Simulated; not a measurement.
Task: Top zone-centre frequency (without the LO–TO term) from LDA minus that from PBE (% of the latter), each on its own relaxed cell (plane waves, PAW; no spin–orbit coupling, no Hubbard U), over 28 phases of the class «crystals with elements from indium on»: what sign and size do you expect?

Result: Mean 14 %, median 10 %, mean absolute 14 %; eight in ten lie between 5 and 31 %, and 100 % are above zero.

Some cases that may be named, with their rank among the 28 from the lowest: HfO2, fluorite 6 % (rank 6); MgTe, zinc blende 7 % (rank 8); BaHfO3, cubic perovskite 10 % (rank 14); PbF2, fluorite 10 % (rank 16); CsPbCl3, cubic perovskite 47 % (rank 27); CsPbBr3, cubic perovskite 50 % (rank 28).

The phases are those computed here (of each formula those with measured values and the lowest at some level), not a balanced benchmark, and neither functional is the truth. Pairs that end in unlike spin orders or unlike minima (c/a over 6 % apart, 30 % for weakly bound crystals), magnets with 4f shells, solids of gases and phases set aside for tests are left out, and so are metals.

1 hold 4f electrons in the valence, where a lower state may exist.

Not the usual ambient phase: HfO2, fluorite; MgTe, zinc blende (usually wurtzite); PbF2, fluorite (metastable beside the orthorhombic form); CsPbCl3, cubic perovskite; CsPbBr3, cubic perovskite. Unstable at this level: HfO2, fluorite with LDA; HfO2, fluorite with PBE; CsPbCl3, cubic perovskite with LDA. All cells were relaxed under the symmetry of their starts (and spin orders); stability against distortions was not tested throughout. Named crystals with no word on spin ran without spin polarisation. Scalar-relativistic: spin–orbit coupling is off unless named, which matters more the heavier the elements.

Potentials: the later of the program's two PAW sets.

The program is a plane-wave DFT code.
